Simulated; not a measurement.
PbI$_{2}$ (CdI2 type)

```
PbI2
1.0
    9.11802     0.00000     0.00000
   -2.27951     3.94822     0.00000
    0.00000     0.00000     6.97266
Pb I
2 4
Direct
  0.00000   0.00000   0.00000
  0.50000   0.00000   0.00000
  0.16667   0.66667   0.27094
  0.66667   0.66667   0.27094
  0.33333   0.33333   0.72906
  0.83333   0.33333   0.72906
```

In each cell atom 6 (I, nearest neighbour Pb at 3.240 Å; its periodic images, 4.6 Å or more away, move with it) moves by s·(0.577, 0.577, 0.577) (along Cartesian [111]), the rest being held.

Method: PBE-D3(BJ) (plane waves to 420 eV, PAW, scalar-relativistic). k mesh 7×7×4 (Γ-centred), Fermi-Dirac smearing 0.05 eV. E stands for the smeared free energy. PbI2 was relaxed with its symmetry unable to fall. Spin-orbit coupling is left out, though I and Pb are heavy. ΔE is measured from the undisplaced structure.

| s (Å) | ΔE (meV/cell) |
|---|---|
| -0.320 | 110.6 |
| -0.256 | 72.9 |
| -0.192 | 42.3 |
| -0.128 | 19.4 |
| -0.064 | 5.0 |
| 0.000 | 0.0 |
| 0.064 | 5.3 |
| 0.128 | 21.9 |
| 0.192 | 51.1 |
| 0.256 | 94.0 |
| 0.320 | withheld |

**Question.** Fit a polynomial form (powers 2, 3, 4) to the given rows and predict ΔE at s = 0.320.

**Answer.** Least squares on the 10 given rows: ΔE = (1259)·s² + (628.0)·s³ + (219.6)·s⁴, in meV/cell with s in Å; root-mean-square residual 0.04 meV/cell. At 0.320 the fit gives 151.8 meV/cell; the calculation gives 152.0 meV/cell, so the extrapolation is off by -0.2 (-0.1 %). The quadratic term alone would give 128.9 meV/cell.

(For displaced atoms, the force is minus the slope of the energy, and its curvature is a force constant, which sets phonon frequencies.)
